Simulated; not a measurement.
SrTiO₃ in space group I4/mcm (No. 140; Sr on 4b, Ti on 4c, O on 8h, O on 4a) under volume change, LDA (plane waves, PAW), shape and atoms relaxed at each volume.

```tsv
V (Å³/atom)	E − E(relaxed) (meV/atom)	P (GPa)	gap on the k-mesh (eV)
10.391	67.0	22.71	2.29
10.734	28.1	13.90	2.19
11.076	6.7	6.40	2.09
11.419	0.0	-0.01	2.00
11.761	6.0	-5.49	1.91
12.104	22.9	-10.18	1.83
12.446	49.0	-14.18	1.75
```

### Question
What does a third-order Birch–Murnaghan fit give for V₀, B₀ and B′?

### Answer
V₀ = 11.42 Å³/atom, B₀ = 197 GPa, B′ = 4.2.

### Question
How does the gap respond to pressure near equilibrium?

### Answer
dE_g/d ln V ≈ -3.0 eV, so dE_g/dP = −(dE_g/d ln V)/B₀ ≈ 15 meV/GPa (for the gap sampled on this mesh).

The workflow started from a Materials Project entry (that database holds measured and hypothetical structures alike); the Crystallography Open Database files this formula in space group No. 140, but the cells were not matched. It is not the phase usual at ambient conditions (space group No. 221). The cell was relaxed with LDA under the symmetry of its start; whether a distortion lowers the energy is not shown. No spin polarisation was allowed. Spin–orbit coupling is left out wherever it is not named.

Potentials: the later of the program's two PAW sets.
